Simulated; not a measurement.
BN in the 6H stacking of tetrahedral layers (as in 6H-SiC; space group P6_3mc, No. 186; Pearson symbol hP12) under volume change, the unnamed program at the r²SCAN level (PAW), shape and atoms relaxed at each volume.

| V (Å³/atom) | E − E(relaxed) (meV/atom) | P (GPa) | gap on the k-mesh (eV) |
|---|---|---|---|
| 5.354 | 67.4 | 43.85 | 5.92 |
| 5.531 | 28.5 | 27.13 | 5.87 |
| 5.707 | 6.8 | 12.62 | 5.81 |
| 5.884 | 0.0 | 0.00 | 5.75 |
| 6.060 | 6.2 | -10.97 | 5.70 |
| 6.237 | 23.7 | -20.52 | 5.64 |
| 6.414 | 51.0 | -28.82 | 5.58 |

Task: What does a third-order Birch–Murnaghan fit give for V₀, B₀ and B′?

Result: V₀ = 5.88 Å³/atom, B₀ = 392 GPa, B′ = 3.6.

Task: How does the gap respond to pressure near equilibrium?

Result: dE_g/d ln V ≈ -1.9 eV, so dE_g/dP = −(dE_g/d ln V)/B₀ ≈ 4.8 meV/GPa (for the gap sampled on this mesh).

A made-up cell: these elements were put on the sites of a structure type. It differs from wurtzite BN, which has the same space group, in the stacking of its layers. Symmetry was held in the r²SCAN relaxation; its stability against distortions is not shown here.

Potentials: the later of the program's two PAW sets.
